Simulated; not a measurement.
In₂HgTe₄:
```cif
data_Hg2In4Te8
_chemical_formula_sum 'In4 Hg2 Te8'
_space_group_name_H-M_alt 'I-4'
_space_group_IT_number 82
_space_group_name_Hall 'I -4'
_cell_length_a 6.23242
_cell_length_b 6.23242
_cell_length_c 12.39897
_cell_angle_alpha 90.000
_cell_angle_beta 90.000
_cell_angle_gamma 90.000
loop_
_atom_site_label
_atom_site_type_symbol
_atom_site_symmetry_multiplicity
_atom_site_Wyckoff_symbol
_atom_site_fract_x
_atom_site_fract_y
_atom_site_fract_z
_atom_site_occupancy
In1 In 2 d 0.50000 0.00000 0.25000 1
In2 In 2 b 0.00000 0.00000 0.50000 1
Hg1 Hg 2 a 0.00000 0.00000 0.00000 1
Te1 Te 8 g 0.21874 0.27831 0.36022 1
```
(The calculation used a cell of 7 atoms; values per cell refer to that cell.)

Relaxed with PBEsol.

**Question.** Decompose the optical modes at the zone centre into irreducible representations, and say which are infrared and Raman allowed.

**Answer.** Point group -4: Γ_opt = 3A + 5B + 5E. Infrared: B, E. Raman: A, B, E.

**Question.** Assign frequencies (DFPT, DFT-PBEsol with PAW potentials; without the LO–TO term).

**Answer.** E 39, B 45, E 55, B 73, A 94, E 113, A 120, A 126, B 127, B 140, E 155, E 163, B 174 cm⁻¹.

Subscripts of B labels follow the axes of the standard setting.

The workflow started from a Materials Project entry (that database holds measured and hypothetical structures alike); the Crystallography Open Database files this formula in space group No. 82, but the cells were not matched. Its standing as an ambient phase is unchecked. The cell was relaxed with PBEsol under the symmetry of its start; its stability against distortions is not shown here. Spin–orbit coupling is left out wherever it is not named.

Potentials: the later of the program's two PAW sets.
